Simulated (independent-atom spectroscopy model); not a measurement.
**X-ray reflectivity of Fe / W / MoS₂ / Si**

Model calculation of the specular X-ray reflectivity by Parratt recursion with Névot-Croce roughness and Henke factors; no beam divergence or background; θ is the grazing angle of incidence, not 2θ. Photon energy 8047.8 eV; layers from the top.

| layer | density (g/cm³) | thickness (nm) | roughness of its top (nm) |
| --- | --- | --- | --- |
| Fe | 7.29 | 4.85 | 0.39 |
| W | 17.48 | 3.5 | 0.61 |
| MoS₂ | 4.92 | 3.4 | 0.31 |
| Si | 2.33 | substrate | 0.65 |

(θ (°), log₁₀ R): (0.100, -0.03), (0.150, -0.04), (0.200, -0.06), (0.250, -0.09), (0.300, -0.13), (0.350, -0.18), (0.400, -0.27), (0.450, -0.42), (0.500, -0.66), (0.550, -1.02), (0.600, -1.47), (0.650, -1.79), (0.700, -1.80), (0.750, -1.71), (0.800, -1.67), (0.850, -1.68), (0.900, -1.74), (0.950, -1.86), (1.000, -2.05), (1.050, -2.32), (1.100, -2.71), (1.150, -3.34), (1.200, -4.24), (1.250, -3.61), (1.300, -3.25), (1.350, -3.14), (1.400, -3.18), (1.450, -3.34), (1.500, -3.65), (1.550, -4.16), (1.600, -4.68), (1.650, -4.20), (1.700, -3.82), (1.750, -3.62), (1.800, -3.53), (1.850, -3.52), (1.900, -3.57), (1.950, -3.67), (2.000, -3.84), (2.050, -4.09), (2.100, -4.44), (2.150, -4.87), (2.200, -4.99), (2.250, -4.71), (2.300, -4.49), (2.350, -4.38), (2.400, -4.36), (2.450, -4.43), (2.500, -4.58), (2.550, -4.82)

The reflectivity stays below one half from 0.45° on. Away from its ends the grid shows 4 minima deeper than 0.02 in log₁₀ R, and log₁₀ R is -4.8 at 2.55°.
